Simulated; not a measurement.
This cell of CsICl2 (space group R-3m) is off equilibrium:

```
CsICl2
1.0
    6.01180     3.47092     8.01199
    0.00000     3.47092     8.01199
    3.00590    -1.73546     8.01199
Cs I Cl
2 2 4
Direct
  0.00000   0.00000   0.00000
  0.50000   0.00000   0.00000
  0.74723   0.50555   0.50555
  0.25277   0.49445   0.49445
  0.64225   0.71549   0.71549
  0.14762   0.70476   0.70476
  0.85238   0.29524   0.29524
  0.35775   0.28451   0.28451
```

The numbers are results of LDA (plane waves to 420 eV, PAW, scalar-relativistic), not measurements. k mesh 7×7×7 (Γ-centred), Fermi-Dirac smearing 0.05 eV. Stress and pressure are positive under compression. CsICl2 was relaxed with its symmetry unable to fall. Spin-orbit coupling is left out, though I is heavy.

**Question.** What forces act on the atoms (eV/Å, Cartesian)?

**Answer.** 
```tsv
atom	Fx	Fy	Fz
Cs1	0.000	0.000	0.000
Cs2	0.000	0.000	0.000
I3	0.000	0.000	-0.147
I4	0.000	0.000	0.147
Cl5	0.000	0.000	-0.044
Cl6	0.000	0.000	0.035
Cl7	0.000	0.000	-0.035
Cl8	0.000	0.000	0.044
```

(For displaced atoms, the force is minus the slope of the energy, and its curvature is a force constant, which sets phonon frequencies.)
